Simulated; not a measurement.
A run. Input:

Input:
```yaml
crystal:
  lattice:
    - [4.5559379809, 0.0, 0.0]
    - [-2.2779689905, 3.9455580295, 0.0]
    - [0.0, 0.0, 7.4660849973]
  atoms:
    - { symbol: I, position: [0.3333333333, 0.6666666667, 0.0019191518] }
    - { symbol: I, position: [0.6666666667, 0.3333333333, 0.5019191518] }
    - { symbol: Ag, position: [0.3333333333, 0.6666666667, 0.6280808482] }
    - { symbol: Ag, position: [0.6666666667, 0.3333333333, 0.1280808482] }
kpoints:
  mp_grid: { grid: [5, 5, 3] }
hamiltonian:
  xc: hse06
  pseudopotentials: { kind: paw }
scf:
  occupations: { method: gaussian, width: 0.01 }
relax:
  f_tol: 0.01
  max_steps: 60
  cell: { stress_tol: 0.016 }
output: { eigenvalues: true }
```

Output (shortened):

```
Pseudopotential: I, paw, valence charge 17
Pseudopotential: Ag, paw, valence charge 19
Functional definition: HSE06
Crystal: 4 atoms, lattice volume = 134.208 Å³
Basis set: ecut = 420 eV, 2647 PW (Γ), exchange–correlation on 64×64×100 points (8 copies of the dense FFT grid, shifted against one another)
Bands: 44, of which v1, the nominal top of the filled ones, is band 36 counted from 1 (35 counted from 0)
Symmetry: 12 space group operations
Space group: P63mc (ITA 186), of the structure as read, at distance tolerance 5.1e-5 Å
k-points: 10 of 75 (time reversal used)
SCF 1 converged in 9 iterations: F = -30207.919183 eV  dr2 = 1.45e-12
Crystal: 4 atoms, lattice volume = 134.208 Å³
Exchange kernel: α = 0.2500, screened, ω = 0.2079 Å⁻¹, Wigner–Seitz truncation, v(0) = 1046.4773 eV·Å³, q-mesh 5×5×3, nearest image of the exchange supercell L …
Frozen-core exchange: fock
SCF 2 stopped early in 6 iterations: F = -30224.252364 eV  dr2 = 1.52e-6
  Residual-converged pass: ⟨swp⟩=4.0  Hψ=1405  notcnv=0  max |occ|·‖R‖ = 6.6e-6 eV (tolerance 6.7e-6 eV)  dr2=1.57e-6  dr2_onsite=2.39e-7  max |Δocc| = 0.0e0
hybrid outer 1: dexx = +1.789e-2 eV, tail = 6.44e-5 eV
Crystal: 4 atoms, lattice volume = 134.208 Å³
Exchange kernel: α = 0.2500, screened, ω = 0.2079 Å⁻¹, Wigner–Seitz truncation, v(0) = 1046.4773 eV·Å³, q-mesh 5×5×3, nearest image of the exchange supercell L …
Frozen-core exchange: fock
SCF 3 stopped early in 5 iterations: F = -30224.252436 eV  dr2 = 1.37e-10
  Residual-converged pass: ⟨swp⟩=3.5  Hψ=1121  notcnv=0  max |occ|·‖R‖ = 2.4e-7 eV (tolerance 2.5e-7 eV)  dr2=1.37e-10  dr2_onsite=1.66e-11  max |Δocc| = 0.0e0
hybrid outer 2: dexx = +7.551e-7 eV, tail = 3.92e-8 eV, Δε = 3.20e-3 eV (about 9.56e-5 eV left of the loop's levels), ΔF = 1.70e-3 eV/Å (tail 7.35e-4)
Crystal: 4 atoms, lattice volume = 134.208 Å³
Exchange kernel: α = 0.2500, screened, ω = 0.2079 Å⁻¹, Wigner–Seitz truncation, v(0) = 1046.4773 eV·Å³, q-mesh 5×5×3, nearest image of the exchange supercell L …
Frozen-core exchange: fock
SCF 4 converged in 4 iterations: F = -30224.252436 eV  dr2 = 1.51e-12
  Residual-converged pass: ⟨swp⟩=4.0  Hψ=1444  notcnv=0  max |occ|·‖R‖ = 9.6e-9 eV (tolerance 1.0e-8 eV)  dr2=1.35e-12  dr2_onsite=1.15e-13  max |Δocc| = 0.0e0
hybrid outer 3: dexx = +1.003e-9 eV, tail = 2.59e-11 eV, Δε = 1.69e-4 eV (about 5.69e-6 eV left of the loop's levels), ΔF = 4.32e-5 eV/Å (tail 1.88e-5)
relax step   1: F+E_penalty+E_count = -30224.25243619 eV  Δ(F+E_penalty+E_count) = +0.000e0 eV  max|allowed force component| = 1.451e-3 eV/Å  Δτ_max = 0.0000 Å  P = +2.468 GPa  Ω = 134.208 Å³  (24 SCF iters, accepted)
Crystal: 4 atoms, lattice volume = 147.574 Å³
Basis set: ecut = 420 eV, 2875 PW (Γ), exchange–correlation on 64×64×100 points (8 copies of the dense FFT grid, shifted against one another)
Exchange kernel: α = 0.2500, screened, ω = 0.2079 Å⁻¹, Wigner–Seitz truncation, v(0) = 1046.6377 eV·Å³, q-mesh 5×5×3, nearest image of the exchange supercell L …
Frozen-core exchange: fock
SCF 5 stopped early in 2 iterations: F = -30219.659177 eV  dr2 = 3.33e-1
  Residual-converged pass: ⟨swp⟩=6.0  Hψ=1906  notcnv=0  max |occ|·‖R‖ = 6.2e-6 eV (tolerance 6.7e-6 eV)  dr2=3.33e-1  dr2_onsite=6.77e-3  max |Δocc| = 0.0e0
hybrid outer 1: dexx = +4.585e0 eV, tail = 4.59e0 eV
Crystal: 4 atoms, lattice volume = 147.574 Å³
Exchange kernel: α = 0.2500, screened, ω = 0.2079 Å⁻¹, Wigner–Seitz truncation, v(0) = 1046.6377 eV·Å³, q-mesh 5×5×3, nearest image of the exchange supercell L …
Frozen-core exchange: fock
SCF 6 stopped early in 7 iterations: F = -30224.322450 eV  dr2 = 6.26e-7
[...]
SCF 15 converged in 4 iterations: F = -30224.326357 eV  dr2 = 2.49e-12
  Residual-converged pass: ⟨swp⟩=5.0  Hψ=1435  notcnv=0  max |occ|·‖R‖ = 8.9e-9 eV (tolerance 1.0e-8 eV)  dr2=3.15e-12  dr2_onsite=2.55e-13  max |Δocc| = 0.0e0
hybrid outer 3: dexx = +6.903e-10 eV, tail = 3.20e-11 eV, Δε = 7.70e-5 eV (about 2.83e-6 eV left of the loop's levels), ΔF = 4.38e-3 eV/Å (tail 7.15e-4)
relax step   4: F+E_penalty+E_count = -30224.32635743 eV  Δ(F+E_penalty+E_count) = -2.216e-4 eV  max|allowed force component| = 2.788e-4 eV/Å  Δτ_max = 0.0032 Å  P = -0.003 GPa  Ω = 145.190 Å³  energy of the carried Pulay correction = -3.707e-3 eV  (15 SCF iters, accepted)
Crystal: 4 atoms, lattice volume = 145.190 Å³
Basis set: ecut = 420 eV, 2803 PW (Γ), exchange–correlation on 64×64×108 points (8 copies of the dense FFT grid, shifted against one another)
Exchange kernel: α = 0.2500, screened, ω = 0.2079 Å⁻¹, Wigner–Seitz truncation, v(0) = 1046.6148 eV·Å³, q-mesh 5×5×3, nearest image of the exchange supercell L …
Frozen-core exchange: fock
SCF 16 stopped early in 7 iterations: F = -30224.329582 eV  dr2 = 1.34e-10
  Residual-converged pass: ⟨swp⟩=3.0  Hψ=878  notcnv=0  max |occ|·‖R‖ = 4.6e-7 eV (tolerance 4.7e-7 eV)  dr2=1.35e-10  dr2_onsite=2.25e-12  max |Δocc| = 0.0e0
hybrid outer 1: dexx = +7.823e-6 eV, tail = 7.82e-6 eV
Crystal: 4 atoms, lattice volume = 145.190 Å³
Exchange kernel: α = 0.2500, screened, ω = 0.2079 Å⁻¹, Wigner–Seitz truncation, v(0) = 1046.6148 eV·Å³, q-mesh 5×5×3, nearest image of the exchange supercell L …
Frozen-core exchange: fock
SCF 17 stopped early in 3 iterations: F = -30224.329590 eV  dr2 = 4.18e-10
  Residual-converged pass: ⟨swp⟩=3.0  Hψ=946  notcnv=0  max |occ|·‖R‖ = 4.8e-7 eV (tolerance 5.3e-7 eV)  dr2=4.24e-10  dr2_onsite=1.07e-10  max |Δocc| = 0.0e0
hybrid outer 2: dexx = +3.065e-8 eV, tail = 9.56e-9 eV, Δε = 4.10e-4 eV (about 6.25e-6 eV left of the loop's levels), ΔF = 1.94e-4 eV/Å (tail 1.40e-4)
Crystal: 4 atoms, lattice volume = 145.190 Å³
Exchange kernel: α = 0.2500, screened, ω = 0.2079 Å⁻¹, Wigner–Seitz truncation, v(0) = 1046.6148 eV·Å³, q-mesh 5×5×3, nearest image of the exchange supercell L …
Frozen-core exchange: fock
SCF 18 converged in 4 iterations: F = -30224.329590 eV  dr2 = 2.33e-12
  Residual-converged pass: ⟨swp⟩=4.0  Hψ=1275  notcnv=0  max |occ|·‖R‖ = 8.8e-9 eV (tolerance 1.0e-8 eV)  dr2=2.35e-12  dr2_onsite=3.90e-14  max |Δocc| = 0.0e0
hybrid outer 3: dexx = +1.160e-11 eV, tail = 5.32e-12 eV, Δε = 3.44e-5 eV (about 3.41e-6 eV left of the loop's levels), ΔF = 2.42e-5 eV/Å (tail 1.75e-5)
the result that the run told at F = -30224.32959031 eV no longer stands …
relax step   5: F+E_penalty+E_count = -30224.32959031 eV  Δ(F+E_penalty+E_count) = -3.233e-3 eV  max|allowed force component| = 2.845e-4 eV/Å  Δτ_max = 0.0000 Å  P = -0.023 GPa  Ω = 145.190 Å³  stress off target by 2.66e-2 GPa  SCF on the basis re-selected at …
Crystal: 4 atoms, lattice volume = 145.067 Å³
Exchange kernel: α = 0.2500, screened, ω = 0.2079 Å⁻¹, Wigner–Seitz truncation, v(0) = 1046.6135 eV·Å³, q-mesh 5×5×3, nearest image of the exchange supercell L …
Frozen-core exchange: fock
SCF 19 stopped early in 5 iterations: F = -30224.329644 eV  dr2 = 1.28e-7
  Residual-converged pass: ⟨swp⟩=3.0  Hψ=828  notcnv=0  max |occ|·‖R‖ = 6.6e-6 eV (tolerance 6.7e-6 eV)  dr2=1.27e-7  dr2_onsite=2.92e-9  max |Δocc| = 0.0e0
hybrid outer 1: dexx = +5.941e-4 eV, tail = 3.86e-6 eV
Crystal: 4 atoms, lattice volume = 145.067 Å³
Exchange kernel: α = 0.2500, screened, ω = 0.2079 Å⁻¹, Wigner–Seitz truncation, v(0) = 1046.6135 eV·Å³, q-mesh 5×5×3, nearest image of the exchange supercell L …
Frozen-core exchange: fock
SCF 20 stopped early in 5 iterations: F = -30224.329641 eV  dr2 = 2.31e-11
  Residual-converged pass: ⟨swp⟩=5.0  Hψ=1590  notcnv=0  max |occ|·‖R‖ = 9.5e-9 eV (tolerance 1.0e-8 eV)  dr2=2.28e-11  dr2_onsite=9.48e-13  max |Δocc| = 0.0e0
hybrid outer 2: dexx = +4.244e-8 eV, tail = 1.29e-8 eV, Δε = 6.83e-4 eV (about 5.02e-5 eV left of the loop's levels), ΔF = 1.12e-2 eV/Å (tail 3.99e-3)
Crystal: 4 atoms, lattice volume = 145.067 Å³
Exchange kernel: α = 0.2500, screened, ω = 0.2079 Å⁻¹, Wigner–Seitz truncation, v(0) = 1046.6135 eV·Å³, q-mesh 5×5×3, nearest image of the exchange supercell L …
Frozen-core exchange: fock
SCF 21 converged in 4 iterations: F = -30224.329641 eV  dr2 = 1.93e-12
  Residual-converged pass: ⟨swp⟩=4.0  Hψ=1390  notcnv=0  max |occ|·‖R‖ = 9.1e-9 eV (tolerance 1.0e-8 eV)  dr2=2.21e-12  dr2_onsite=2.30e-13  max |Δocc| = 0.0e0
hybrid outer 3: dexx = +1.421e-11 eV, tail = 4.68e-12 eV, Δε = 2.29e-5 eV (about 1.91e-6 eV left of the loop's levels), ΔF = 5.35e-4 eV/Å (tail 1.06e-4)
relax step   6: F+E_penalty+E_count = -30224.32964119 eV  Δ(F+E_penalty+E_count) = -5.088e-5 eV  max|allowed force component| = 7.792e-5 eV/Å  Δτ_max = 0.0004 Å  P = -0.001 GPa  Ω = 145.067 Å³  energy of the carried Pulay correction = +4.006e-5 eV  (14 SCF iters, accepted)
Crystal: 4 atoms, lattice volume = 145.067 Å³
Exchange kernel: α = 0.2500, screened, ω = 0.2079 Å⁻¹, Wigner–Seitz truncation, v(0) = 1046.6135 eV·Å³, q-mesh 5×5×3, nearest image of the exchange supercell L …
Frozen-core exchange: fock
SCF 22 converged in 6 iterations: F = -30224.329594 eV  dr2 = 1.41e-12
  Residual-converged pass: ⟨swp⟩=4.0  Hψ=1340  notcnv=0  max |occ|·‖R‖ = 4.9e-9 eV (tolerance 1.0e-8 eV)  dr2=1.87e-12  dr2_onsite=1.41e-13  max |Δocc| = 0.0e0
hybrid outer 1: dexx = +1.669e-8 eV, tail = 9.54e-11 eV
Crystal: 4 atoms, lattice volume = 145.067 Å³
Exchange kernel: α = 0.2500, screened, ω = 0.2079 Å⁻¹, Wigner–Seitz truncation, v(0) = 1046.6135 eV·Å³, q-mesh 5×5×3, nearest image of the exchange supercell L …
Frozen-core exchange: fock
SCF 23 converged in 2 iterations: F = -30224.329594 eV  dr2 = 7.18e-13
  Residual-converged pass: ⟨swp⟩=4.0  Hψ=1354  notcnv=0  max |occ|·‖R‖ = 9.1e-9 eV (tolerance 1.0e-8 eV)  dr2=7.10e-13  dr2_onsite=1.19e-13  max |Δocc| = 0.0e0
hybrid outer 2: dexx = +1.364e-12 eV, tail = 2.06e-12 eV, Δε = 5.25e-6 eV (about 1.11e-6 eV left of the loop's levels), ΔF = 4.86e-6 eV/Å (tail 2.76e-5)
relax step   7: F+E_penalty+E_count = -30224.32959423 eV  Δ(F+E_penalty+E_count) = +4.695e-5 eV  max|allowed force component| = 5.706e-5 eV/Å  Δτ_max = 0.0000 Å  P = -0.001 GPa  Ω = 145.067 Å³  stress off target by 1.78e-3 GPa  SCF on the basis re-selected at …
hybrid SCF converged: 2 outer / 8 inner (+0 warm-up), last move |dexx| = 1.36e-12 eV, tail = 2.06e-12 eV
Stability not checked (fock_operator)
Free energy (F): -30224.329594 eV
Frozen-core exchange: fock
Harris-Foulkes:  -30224.329594 eV  (|F-HF|=1.09e-11)
Internal energy: -30224.329594 eV  (E = F + TS)
E sigma→0 (E₀):  -30224.329594 eV
Fermi energy:    6.501617 eV
--- Per-component energies (eV) ---
  E_band       = -1772.916221
  E_kinetic    = 1434.980953
  E_local      = -11306.405088  (includes V_loc(G=0)·N_el)
  E_nonlocal   = -13.279363
  E_hartree    = 5343.437695
  E_xc         = -498.602685
  E_vxc        = -573.825033  (∫ρ·V_xc dr)
  E_exx        = -260.824732  (= α·E_x^exact, valence–valence)
  E_paw        = -17323.774815  (= ΣΔE_a)
  E_vpaw       = -1479.614131  (= ΣTr[D̂ρ^β])
  E_aug_tail   = 0.000555  (compensation charges beyond the density's cutoff)
  E_ewald      = -7597.989381
  E_core_change = -1.872733  (= ΣΔE_core)
  E_smearing   =  0.000000  (= −TS)
  E_closure    =  0.000000  (closes the sum)
  Σ components = -30224.329594   (vs F -30224.329594, Δ=0.00e0)
--- Forces (eV/Å), atoms counted from 1 ---
  atom   1  I      0.00000000     0.00000000     0.00005727
  atom   2  I      0.00000000     0.00000000     0.00005727
  atom   3  Ag     0.00000000     0.00000000    -0.00005686
  atom   4  Ag     0.00000000     0.00000000    -0.00005686
  max |Σ_I F_I| component: 8.31e-7 eV/Å
--- Stress (GPa, compression-positive) ---
       -0.001778       0.000000       0.000000
        0.000000      -0.001778       0.000000
        0.000000       0.000000       0.000509
  P = ⅓ Tr σ = -0.0010 GPa (-0.010 kbar)
--- Band table (eV; the first three rows and the last of 10) ---
  k-point 0: bands = ["-89.5190", "-89.5190", "-51.7343", "-51.7343", "-51.7342", "-51.7342", "-51.7340", "-51.7336", "-41.6104", "-41.6102", "-41.6094", "-41.6094", "-41.6093", "-41.6093", "-41.6058", "-41.6058", "-41.6057", "-41.6057", "-8.1186", "-7.8353", …
  k-point 1: bands = ["-89.5190", "-89.5190", "-51.7343", "-51.7343", "-51.7342", "-51.7342", "-51.7340", "-51.7338", "-41.6103", "-41.6103", "-41.6094", "-41.6094", "-41.6093", "-41.6093", "-41.6058", "-41.6058", "-41.6058", "-41.6058", "-8.0499", "-7.9083", …
  k-point 2: bands = ["-89.5190", "-89.5190", "-51.7343", "-51.7342", "-51.7342", "-51.7341", "-51.7340", "-51.7337", "-41.6104", "-41.6102", "-41.6094", "-41.6094", "-41.6093", "-41.6093", "-41.6058", "-41.6058", "-41.6057", "-41.6057", "-8.0335", "-7.7952", …
  k-point 9: bands = ["-89.5190", "-89.5190", "-51.7342", "-51.7342", "-51.7339", "-51.7339", "-51.7339", "-51.7338", "-41.6103", "-41.6103", "-41.6095", "-41.6095", "-41.6094", "-41.6094", "-41.6057", "-41.6057", "-41.6057", "-41.6057", "-7.7901", "-7.7608", …
--- Relaxed structure (5 steps of the walk, 5 accepted, 2 SCFs on fresh bases) ---
  F+E_penalty+E_count = -30224.32959423 eV   max|allowed force component| = 5.706e-5 eV/Å   (the final SCF, on the basis selected at the relaxed cell)
  cell:  # Å, volume = 145.0668 Å³
    - [4.680508176497333, 2.9656766345174765e-11, 0.0]
    - [-2.34025408827435, 4.05343898345264, 3.75844316658501e-18]
    - [0.0, 7.112012021988187e-18, 7.646300307251344]
  atoms:
    - { symbol: I, position: [0.3333333333333333, 0.6666666666666666, 0.0025141323929401592] }
    - { symbol: I, position: [0.6666666666666665, 0.33333333333333326, 0.5025141323929402] }
    - { symbol: Ag, position: [0.3333333333333333, 0.6666666666666666, 0.6274858676070598] }
    - { symbol: Ag, position: [0.6666666666666665, 0.33333333333333326, 0.12748586760705985] }
```

Cost: about 9 core-minutes (a rough figure) on shared cores.

Space group P6_3mc (wurtzite). The cell was relaxed with HSE06 under the symmetry of its start. No spin polarisation was allowed. Spin–orbit coupling is left out wherever it is not named.

Potentials: the later of the program's two PAW sets.

The program is a plane-wave DFT code.
